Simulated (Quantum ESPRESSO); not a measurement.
pw.x input (Quantum ESPRESSO 7.5; PBEsol, PseudoDojo standard norm-conserving files, fully relativistic):

```
&CONTROL
  calculation = 'scf'
  pseudo_dir = './pseudo'
  outdir = './out'
  tprnfor = .true.
  tstress = .true.
/
&SYSTEM
  ibrav = 0
  nat = 5
  ntyp = 2
  ecutwfc = 84.0
  ecutrho = 336.0
  occupations = 'smearing'
  smearing = 'fd'
  degauss = 0.002
  nbnd = 50
  noncolin = .true.
  lspinorb = .true.
/
&ELECTRONS
  conv_thr = 5e-10
/
ATOMIC_SPECIES
F 18.9984 F.upf
Sn 118.7100 Sn.upf
CELL_PARAMETERS angstrom
 -2.067946211000   2.067946211000   4.045580911000
  2.067946211000  -2.067946211000   4.045580911000
  2.067946211000   2.067946211000  -4.045580911000
ATOMIC_POSITIONS crystal
F   0.764843467700   0.764843467700   0.000000000000
F   0.235156532300   0.235156532300  -0.000000000000
F   0.500000000000   0.000000000000   0.500000000000
F   0.000000000000   0.500000000000   0.500000000000
Sn   0.000000000000   0.000000000000  -0.000000000000
K_POINTS automatic
10 10 10 0 0 0
```

End of the output:

```
     total energy              =    -353.88787031 Ry
     estimated scf accuracy    <       0.00000040 Ry
     total energy              =    -353.88787039 Ry
     estimated scf accuracy    <       0.00000001 Ry
     total energy              =    -353.88787040 Ry
     estimated scf accuracy    <          2.3E-09 Ry
[...]
     the Fermi energy is     4.0572 ev
!    total energy              =    -353.88787040 Ry
     estimated scf accuracy    <          1.3E-11 Ry
     smearing contrib. (-TS)   =       0.00000000 Ry
     internal energy E=F+TS    =    -353.88787040 Ry
     The total energy is F=E-TS. E is the sum of the following terms:
     one-electron contribution =    -160.79257140 Ry
     hartree contribution      =     105.74257013 Ry
     xc contribution           =     -87.09232249 Ry
     ewald contribution        =    -211.74554663 Ry
     convergence has been achieved in  10 iterations
     Forces acting on atoms (cartesian axes, Ry/au):
     atom    1 type  1   force =     0.00000000   -0.00000000    0.01342317
     atom    2 type  1   force =    -0.00000000    0.00000000   -0.01342317
     atom    3 type  1   force =     0.00000000    0.00000000    0.00000000
     atom    4 type  1   force =    -0.00000000   -0.00000000    0.00000000
     atom    5 type  2   force =     0.00000000    0.00000000    0.00000000
     Total force =     0.018983     Total SCF correction =     0.000001
     Computing stress (Cartesian axis) and pressure
          total   stress  (Ry/bohr**3)                   (kbar)     P=      -24.16
  -0.00014945  -0.00000000  -0.00000000          -21.99       -0.00       -0.00
  -0.00000000  -0.00014945  -0.00000000           -0.00      -21.99       -0.00
  -0.00000000  -0.00000000  -0.00019377           -0.00       -0.00      -28.50
```
In a gapped system the printed Fermi energy is only some level inside the gap.

Geometry relaxed with PBE+D3(BJ).
